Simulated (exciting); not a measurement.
**Equation of state of LaIn under PBEsol**

```
La In
1.0
     3.95408    0.00000    0.00000
     0.00000    3.95408    0.00000
     0.00000    0.00000    3.95408
La In
1 1
Cartesian
  1.9770 1.9770 1.9770
  0.0000 0.0000 0.0000
```

The cell comes from a database or a generator and needn't be the stable form of this composition.

The cell was scaled at fixed shape and fractions and run with exciting, all-electron LAPW+lo, shipped species files, valence relativity iora*; PBEsol, k mesh 7 × 7 × 7 on the cell of 2 atoms, fermi-dirac occupations of 0.05 eV, no spin polarisation, no spin-orbit coupling. Energies are those that the program minimises, any entropy of the smearing included. For a metal such a mesh isn't converged to the digits shown.

```tsv
V (Å³/atom)	energy over the lowest row (meV/atom)
29.0558	1.45
29.6740	0.00
30.2922	2.65
30.9105	9.62
31.5287	?
32.1469	32.54
32.7651	48.36
```

**Question.** Fit the third-order Birch-Murnaghan form, give V0, B0 and B′, and predict the energy left open.

**Answer.** With y = (V0/V)^(2/3), E = E0 + (9 V0 B0/16) [(y - 1)³ B′ + (y - 1)² (6 - 4y)]. Least squares through the rows shown give V0 = 29.5668 Å³/atom, E0 = -0.11 meV, B0 = 54.92 GPa (1 eV/Å³ = 160.218 GPa) and B′ = 4.91, with a largest miss of 0.15 meV, so B0 and B′ are loose. At V = 31.5287 the form with these constants gives 19.55 meV; the run gave 19.59 meV an atom.
